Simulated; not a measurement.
Given:

SnS₂:
```yaml
crystal:
  lattice:
    - [3.67356, 0.00000, 0.00000]
    - [-1.83678, 3.18140, 0.00000]
    - [0.00000, 0.00000, 6.27269]
  atoms:
    - { symbol: Sn, position: [0.00000, 0.00000, 0.00000] }
    - { symbol: S, position: [0.33333, 0.66667, 0.23305] }
    - { symbol: S, position: [0.66667, 0.33333, 0.76695] }
```

This is the r²SCAN-relaxed structure. x, y and z are the axes in which the lattice vectors are written.

Question: All from DFT-r²SCAN with PAW potentials, unless another level is named. Estimate the formation energy from the elements (no fitted shifts).

Answer: -0.49 eV/atom.

Question: And the smallest direct gap on the standard path?

Answer: 2.21 eV.

Question: Give the valence-band maximum.

Answer: off the standard path, at k = (0.000, 0.161, -0.125).

Question: Predict the conduction-band minimum.

Answer: off the standard path, at k = (0.000, 0.479, 0.336).

Space group P-3m1 (CdI2 type). Symmetry was held in the r²SCAN relaxation. A crystal of weakly bound layers computed without a dispersion correction: the cell and the soft elastic constants depend strongly on that. The references are the lowest solids computed at this level, not always the standard phases. Scalar-relativistic: spin–orbit coupling is off unless named, which matters more the heavier the elements.

Potentials: the later of the program's two PAW sets.
